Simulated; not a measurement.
TiAl:
```
TiAl
1.0
    1.44210     0.83260     4.66757
   -1.44210     0.83260     4.66757
    0.00000    -1.66519     4.66757
Al Ti
1 1
Direct
  0.00000   0.00000   0.00000
  0.50000   0.50000   0.50000
```

Relaxed with PBE. Special points in fractions of this cell's reciprocal vectors: Γ (0.000, 0.000, 0.000); T (0.500, 0.500, 0.500); H2 (0.812, 0.188, 0.500); H0 (0.500, -0.188, 0.188); L (0.500, 0.000, 0.000); S0 (0.344, -0.344, 0.000); S2 (0.656, 0.000, 0.344); F (0.500, 0.000, 0.500).

### Question
List the band energies nearest the Fermi level at these points for PBE in a plane-wave PAW code.

### Answer
In eV from the Fermi level; about four levels below and three above (degenerate sets whole), none deeper than 8.9 eV; points with the same levels are listed once.

| k | below | above |
|---|---|---|
| Γ | -2.39 -1.96 | 1.16 1.16 2.55 2.55 |
| T | -8.19 -5.39 -0.55 | 1.15 1.15 2.60 2.60 |
| H2 | -2.62 -1.67 -1.56 -0.64 | 0.38 1.03 3.23 |
| L | -3.85 -2.87 -2.03 -0.56 | 1.74 2.85 3.63 |
| S0 | -2.36 -1.78 -1.69 -0.66 | 0.19 1.27 2.85 |
| F | -3.88 -2.84 -1.67 | 0.16 0.58 1.95 |

Space group R-3m. A made-up cell: these elements were put on the sites of a structure type; neither database checked (COD, Materials Project) lists it. It is not the phase usual at ambient conditions (space group No. 123). The PBE relaxation kept the symmetry of its start; its stability against distortions is not shown here. The run is not spin-polarised.

Potentials: the later of the program's two PAW sets.
